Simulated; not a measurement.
Question: Each is relaxed and computed with PBE (plane waves, PAW). Which is the only metal?
A) GeS2, R-3m (Ge on 3a, S on 6c)
B) GeS, P4/nmm (Ge on 2c, S on 2a)
C) FeGe2, P6/mmm (Fe on 1a, Ge on 2d)
D) FeS2, Pnnm (Fe on 2a, S on 4g)

Answer: C, FeGe2, P6/mmm (Fe on 1a, Ge on 2d). FeGe2: metal; FeS2: gap 0.86 eV (indirect); GeS: gap 0.53 eV (indirect); GeS2: gap 0.67 eV (indirect). Spin orders computed, not proven ground states: FeGe2, P6/mmm (Fe on 1a, Ge on 2d) ferromagnetic. Constructed cells (a structure type filled with these elements, in neither database checked): FeGe2, P6/mmm (Fe on 1a, Ge on 2d); GeS, P4/nmm (Ge on 2c, S on 2a); GeS2, R-3m (Ge on 3a, S on 6c). Began spin-polarised and lost the moments: FeS2, Pnnm (Fe on 2a, S on 4g). Weakly bound layers, chains or molecules computed without a dispersion correction, so cells and soft constants are ill determined: GeS, P4/nmm (Ge on 2c, S on 2a); GeS2, R-3m (Ge on 3a, S on 6c). All cells were relaxed under the symmetry of their starts (and spin orders); stability against distortions was not tested throughout. Scalar-relativistic: spin–orbit coupling is off unless named, which matters more the heavier the elements.

Potentials: the later of the program's two PAW sets.
